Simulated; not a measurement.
## Is this Ti2Sn stable against decomposition?

All numbers below come from an electronic-structure code, DFT PBE, scalar-relativistic, plane waves, PAW. All cells share a 420 eV cutoff and Γ-centred k meshes spaced at most about 0.3 Å⁻¹ (about 0.25 or finer for metals, 2π included). No spin polarisation.

Formation energies are uncorrected and refer to the elements' standard structures at the same level. The references include grey tin.

All energies are static (0 K, no zero-point motion).

The competitors are the elements and 5 reference phases of this chemical system (from databases or known types: Ti2Sn, Ti2Sn3, Ti3Sn, Ti5Sn3, Ti6Sn5), relaxed at the same level; other known phases may be missing.

The candidate was reached from: random cell.

```cif
data_structure
_symmetry_space_group_name_H-M 'P4/mmm'
_symmetry_Int_Tables_number 123
_cell_length_a 4.0583
_cell_length_b 4.0583
_cell_length_c 3.9833
_cell_angle_alpha 90.000
_cell_angle_beta 90.000
_cell_angle_gamma 90.000
_cell_volume 65.60
loop_
_atom_site_label
_atom_site_type_symbol
_atom_site_symmetry_multiplicity
_atom_site_Wyckoff_symbol
_atom_site_fract_x
_atom_site_fract_y
_atom_site_fract_z
_atom_site_occupancy
Ti1 Ti 2 f 0.00000 0.50000 0.00000 1
Sn1 Sn 1 d 0.50000 0.50000 0.50000 1
```

The lowest competing mixture at this composition:

| phase | space group | source | share of atoms | ΔE_f (eV/atom) |
| --- | --- | --- | --- | --- |
| Ti3Sn | Cmcm (No. 63) | Materials Project | 0.3333 | -0.300 |
| Ti5Sn3 | P6_3/mcm (No. 193) | COD | 0.6667 | -0.350 |

Q: What are the hull's energy here, the candidate's formation energy and its margin?

A: The hull lies at -0.333 eV/atom, the weighted sum of the last column. The candidate has 0.188 eV/atom, which is 0.52 eV/atom above it. The candidate matches no cell in the subsets of the Crystallography Open Database and the Materials Project at hand. The margin is far too high for a likely synthesis. The Crystallography Open Database lists this formula in another space group (No. 194).
